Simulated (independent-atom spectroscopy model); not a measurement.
X-ray reflectivity of MoS₂ / SiC

Model calculation of the specular X-ray reflectivity by Parratt recursion with Névot-Croce roughness and Henke factors; no beam divergence or background; θ is the grazing angle of incidence, not 2θ. Photon energy 8047.8 eV; layers from the top.

```csv
layer,density (g/cm³),thickness (nm),roughness of its top (nm)
MoS₂,4.48,11.8,0.87
SiC,3.21,substrate,0.87
```

(θ (°), log₁₀ R): (0.100, -0.02), (0.150, -0.03), (0.200, -0.04), (0.250, -0.08), (0.300, -0.44), (0.350, -0.86), (0.400, -1.39), (0.450, -1.97), (0.500, -2.29), (0.550, -2.32), (0.600, -2.37), (0.650, -2.54), (0.700, -2.80), (0.750, -3.16), (0.800, -3.48), (0.850, -3.59), (0.900, -3.57), (0.950, -3.60), (1.000, -3.73), (1.050, -3.97), (1.100, -4.28), (1.150, -4.59), (1.200, -4.71), (1.250, -4.69), (1.300, -4.71), (1.350, -4.82), (1.400, -5.03), (1.450, -5.32), (1.500, -5.65), (1.550, -5.84), (1.600, -5.85), (1.650, -5.86), (1.700, -5.94), (1.750, -6.13), (1.800, -6.40), (1.850, -6.74), (1.900, -7.02), (1.950, -7.10), (2.000, -7.10), (2.050, -7.17)

The reflectivity stays below one half from 0.3° on. Away from its ends the grid shows no minima deeper than 0.02 in log₁₀ R, and log₁₀ R is -7.2 at 2.05°.
